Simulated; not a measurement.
## A vibration from a frozen displacement in AlInSb2

Level of theory: DFT r2SCAN, scalar-relativistic, plane waves, PAW. Settings: plane waves to 500 eV, k-mesh 6×6×4 (Γ-centred), Gaussian smearing 0.05 eV. Spin–orbit coupling is left out, which matters for the heavy elements here. No spin polarisation. Energies are free energies at this smearing, counted from the undisturbed cell; pressure is positive in compression.

Reference structure (as given, not relaxed at this level; it stands at -0.1 GPa, and it needn't be the usual structure):

```
Al In Sb
1.0
     4.50617    0.00000    0.00000
     0.00000    4.50617    0.00000
     0.00000    0.00000    6.34882
Al In Sb
1 1 2
Direct
  0.00000 0.00000 0.00000
  0.50000 0.50000 0.50000
  0.00000 0.50000 0.23337
  0.50000 0.00000 0.76663
```

Every In atom is moved by x along the Cartesian unit vector (0.707, 0.707, 0.000); the cell and all other atoms stay fixed. The cell's volume is 128.92 Å³; the moved atoms weigh 114.818 u together and the others 270.502 u. Some rows repeat others by symmetry and weren't run.

| x (Å) | ΔE (meV/cell) | total force on the moved atoms along the move (eV/Å) | pressure (GPa) |
| --- | --- | --- | --- |
| -0.5000 | 743.28 | 2.7607 | 1.9096 |
| -0.4375 | 578.64 | 2.5019 | 1.4567 |
| -0.3750 | 431.25 | 2.2093 | 1.0544 |
| -0.3125 | 303.10 | 1.8871 | 0.7068 |
| -0.2500 | 195.88 | 1.5401 | 0.4178 |
| -0.1875 | 111.02 | 1.1728 | 0.1901 |
| -0.1250 | 49.61 | 0.7903 | 0.0259 |
| -0.0625 | 12.44 | 0.3977 | -0.0732 |
| 0.0000 | 0.00 | 0.0000 | -0.1064 |
| 0.0625 | 12.44 | -0.3977 | -0.0732 |
| 0.1250 | 49.61 | -0.7903 | 0.0259 |
| 0.1875 | 111.02 | -1.1728 | 0.1901 |
| 0.2500 | 195.88 | -1.5401 | 0.4178 |
| 0.3125 | 303.10 | -1.8871 | 0.7068 |
| 0.3750 | 431.25 | -2.2093 | 1.0544 |
| 0.4375 | 578.64 | -2.5019 | 1.4567 |
| 0.5000 | 743.28 | -2.7607 | 1.9096 |

Question: What frequency belongs to this motion?

Answer: The force constant is k = −dF/dx = 6.363 eV/Å², from the parabola through x = -0.0625, 0 and 0.0625. In every cell the moved atoms swing against the rest, so the mass is μ = m₁m₂/(m₁ + m₂) = 80.604 u, and ν̃ = 521.5 cm⁻¹ × √(|k|/μ) = 147 cm⁻¹. The pattern needn't be a normal mode: ν̃² is then a weighted mean of the squared nonzero frequencies at the zone centre of this cell, taken without macroscopic field, so it lies between the lowest and the highest of them.

Question: How far does the harmonic law reach?

Answer: At x = -0.500 Å, kx²/2 = 795.35 meV against the computed 743.28 meV (-6.5 %): the well is still close to harmonic there.

Question: The pressure changes with x². What does that say about the frequency under compression?

Answer: With E = k(V)x²/2, k ∝ V^(−2γ) and x scaling with the cell as V^(1/3), P − P0 = −∂E/∂V = (2γ − 2/3) ΔE/V. At x = 0.1250 Å, V(P − P0) = 128.92 × 0.13228 / 160.2 eV = 106.44 meV and ΔE = 49.61 meV, so γ = 1/3 + V(P − P0)/(2ΔE) = 1.41. This is the Grüneisen parameter of the motion under uniform scaling of the cell: shrinking the cell evenly by 1 % in volume raises the frequency by about 1.41 %.

Time and hardware: 9 of the runs behind this (r2SCAN single point; inputs of 4 atoms) took 35 to 75 s of wall time each (median 58 s), on one thread of AMD EPYC (Zen 3) or Intel Xeon at 2.5 GHz (Skylake/Cascade Lake). Launch command: `dft run input.yaml --threads 1 --pin off --max-ram 2560MiB --backend cpu --events-out ev --progress --plain --runs-dir out`. The hosts were shared with other jobs. The program was a development build.
